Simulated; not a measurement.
Data:

```cif
data_In2P2
_chemical_formula_sum 'In2 P2'
_space_group_name_H-M_alt 'P 1'
_space_group_IT_number 1
_cell_length_a 3.88415
_cell_length_b 3.88415
_cell_length_c 6.61377
_cell_angle_alpha 90.000
_cell_angle_beta 90.000
_cell_angle_gamma 120.000
loop_
_space_group_symop_operation_xyz
  'x, y, z'
loop_
_atom_site_label
_atom_site_type_symbol
_atom_site_fract_x
_atom_site_fract_y
_atom_site_fract_z
_atom_site_occupancy
In1 In 0.00000 0.00000 0.00000 1
In2 In 0.00000 0.00000 0.50000 1
P1 P 0.33333 0.66667 0.25000 1
P2 P 0.66667 0.33333 0.75000 1
```

Question: Reduce this cell to its standard setting and name the space group.

Answer: Hexagonal, point group 6/mmm, Pearson symbol hP4, NiAs type structure; the primitive cell holds 4 atoms. Sites, in one of the equivalent choices of origin:

Space group P6₃/mmc (No. 194); a = b = 3.8841 Å, c = 6.6138 Å, α = β = 90.00°, γ = 120.00°

| atom | site | symmetry | x | y | z |
|---|---|---|---|---|---|
| In | 2a | -3m. | 0.0000 | 0.0000 | 0.0000 |
| P | 2c | -6m2 | 0.3333 | 0.6667 | 0.2500 |

Cell and atoms are relaxed ones (PBE, not spin-polarised, no dispersion term). This is a model phase: the elements were set into a structure type, and it need not exist. (spglib and pymatgen; tolerance 0.01 Å.)
